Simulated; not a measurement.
PmIn$_{3}$:
```
CELL_PARAMETERS angstrom
      4.69505     0.00000     0.00000
      0.00000     4.69505     0.00000
      0.00000     0.00000     4.69505
ATOMIC_POSITIONS crystal
  Pm 0.00000 0.00000 0.00000
  In 0.00000 0.50000 0.50000
  In 0.50000 0.00000 0.50000
  In 0.50000 0.50000 0.00000
```
The run started spin-polarised and ended ferromagnetic, with 4.47 μB per cell.

Relaxed with r²SCAN. Special points in fractions of this cell's reciprocal vectors: Γ (0.000, 0.000, 0.000); X (0.000, 0.500, 0.000); M (0.500, 0.500, 0.000); R (0.500, 0.500, 0.500).

Task: List the band energies nearest the Fermi level at these points for r²SCAN (plane waves, PAW).

Result: In eV from the Fermi level; about four levels below and three above (degenerate sets whole), none deeper than 8.9 eV; points with the same levels are listed once.

```
k                            below           above
---  -----------------------------  --------------
Γ ↑        -2.46 -1.26 -1.26 -1.26  0.22 0.22 0.22
X ↑        -1.54 -1.49 -1.47 -1.03  0.09 0.28 0.53
M ↑        -2.47 -2.45 -0.39 -0.37  0.16 0.27 0.31
R ↑        -2.29 -1.96 -1.96 -1.96  0.27 0.27 0.27
Γ ↓  -2.81 -2.81 -1.30 -1.30 -1.30  1.75 1.75 1.75
X ↓        -1.58 -1.27 -1.25 -0.73  1.32 1.52 2.06
M ↓   -5.24 -5.24 -3.30 -0.02 0.00  1.56 1.67 1.67
R ↓        -3.57 -1.78 -1.78 -1.78  2.00 2.00 2.00
```

Space group Pm-3m (Cu3Au type). The workflow started from a Materials Project entry (that database holds measured and hypothetical structures alike); the Crystallography Open Database copy checked does not list it. With Pm and In taken as one species the cell has the higher symmetry Fm-3m, so it may be an ordered model of a mixed-site phase. Whether it is the stable phase at ambient conditions was not checked. The cell keeps a stress of up to 0.2 GPa. The r²SCAN relaxation kept the symmetry of its start; whether a distortion lowers the energy is not shown. Spin order of the final state: ferromagnetic, the only order run, not a proven ground state. The cell computed holds one magnetic atom, so no antiferromagnetic order was within reach. Caveat: open 4f shells can settle in a state that is not the lowest. Other orbital occupations within this spin state were not tried. No Hubbard U is applied. Spin–orbit coupling is left out wherever it is not named.

Potentials: the later of the program's two PAW sets.
